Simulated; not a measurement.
With PBE in a plane-wave PAW code, CdTe in the CsCl type structure (Pm-3m) relaxes to a = 3.786 Å. Cd has 8 nearest neighbours from 3.28 Å (cubic); Te has 8 nearest neighbours from 3.28 Å (cubic). Against the elements it lies at 76 meV/atom, with no fitted shifts.

Electronic character: metallic (no gap). Gap from PBE with spin–orbit coupling: none (metallic).

The bulk modulus is 45.2 GPa.

The start of the workflow was typed in or built on a structure type; neither database checked (COD, Materials Project) lists it. It is not the phase usual at ambient conditions (space group No. 216). Symmetry was held in the PBE relaxation; its stability against distortions is not shown here. The volume moved by 18 % from the start of the relaxation. The references are the lowest solids computed at this level, not always the standard phases. Spin–orbit coupling is left out wherever it is not named.

Potentials: the later of the program's two PAW sets.
